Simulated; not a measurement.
A 3-atom cell of TeSe2 (C2) from a materials database (r2SCAN+rVV10 geometry), in the program:

```yaml
crystal:
  lattice:
    - [3.79782, -2.12972, 0.01194]
    - [3.79782, 2.12972, 0.01194]
    - [-0.12008, 0.00000, 5.34465]
  atoms:
    - { symbol: Te, position: [0.74507, 0.25493, 0.50000] }
    - { symbol: Se, position: [0.01169, 0.75676, 0.84012] }
    - { symbol: Se, position: [0.24324, 0.98831, 0.15988] }
```

G0W0@PBE with 325 empty bands, a screening cutoff of 140 eV and a 4×4×2 mesh (PAW, contour deformation) gives 1.271 eV over the mesh points, from a PBE gap of 0.906 eV; it sums over 349 bands with 315 plane waves in the screening and a wave cutoff of 420 eV. G0W0 values are finite-basis, finite-mesh values. The values are computed, spin-unpolarised, and not measurements.

**Question.** Another run gave a Kohn-Sham gap of 0.906 eV and a G0W0 gap of 1.290 eV, summing over 621 bands with 597 plane waves in the screening and a wave cutoff of 420 eV. What was changed?

**Answer.** Empty bands 597, screening cutoff 210 eV. The counts of bands and plane waves show that both rose or fell; the cutoff follows only within a few eV.

**Question.** Another run gave a Kohn-Sham gap of 1.115 eV and a G0W0 gap of 1.386 eV, summing over 349 bands with 315 plane waves in the screening and a wave cutoff of 500 eV. What was changed?

**Answer.** Starting point r2SCAN, with them a wave cutoff of 500 eV. The Kohn-Sham gap has moved while bands and screening basis stay; the higher wave cutoff is that of a meta-GGA.

**Question.** Estimate the gap with starting point HSE06.

**Answer.** 1.583 eV (+0.312 eV), from a Kohn-Sham gap of 1.487 eV.

Spin-orbit coupling is left out, which matters wherever the heavy atoms make up the band edges.

Run times: 4 timed runs behind this (inputs of 3 atoms) took 3.5 to 16 min of wall time each, on 2 threads of Intel Xeon Platinum 8488C (Sapphire Rapids). Launch command: `dft run input.yaml --threads 2 --pin off --max-ram 3686MiB --backend cpu --events-out ev --progress --plain --runs-dir out`. The hosts were shared with other jobs. The program was a development build.
